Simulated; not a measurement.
Formation energies at 0 K from PBE (plane waves, PAW), against the elements in the same set-up, with no fitted corrections:

| phase | ΔH_f (eV/atom) |
|---|---|
| SiW, I4_1md (W on 4a, Si on 4a) | -0.104 |
| Si2W, MoSi2 or CaC2 type | -0.342 |
| SiW3, Fm-3m (Si on 4a, W on 4b, W on 8c) | 0.183 |

**Question.** Is SiW2, P4/nmm (W on 2a, W on 2c, Si on 2c) stable against these phases and the elements? Estimate its formation energy too.

**Answer.** Its ΔH_f is 0.098 eV/atom. The lowest competing mixture is 0.50 W + 0.50 Si2W (fractions of atoms) at -0.171 eV/atom, so it lies 268 meV/atom above it and would decompose. The full set behind this holds at least three quarters of the ordered compounds of these elements in the selection from the Crystallography Open Database that was checked; others could change the result.

Constructed cells (a structure type filled with these elements, in neither database checked): SiW2, P4/nmm (W on 2a, W on 2c, Si on 2c); SiW, I4_1md (W on 4a, Si on 4a); SiW3, Fm-3m (Si on 4a, W on 4b, W on 8c). All cells were relaxed under the symmetry of their starts (and spin orders); stability against distortions was not tested throughout. Rows with no word on spin ran without spin polarisation. Scalar-relativistic: spin–orbit coupling is off unless named, which matters more the heavier the elements.

Potentials: the later of the program's two PAW sets.

Formation energies count from the lowest solids of the elements computed at the same level, not from gases.
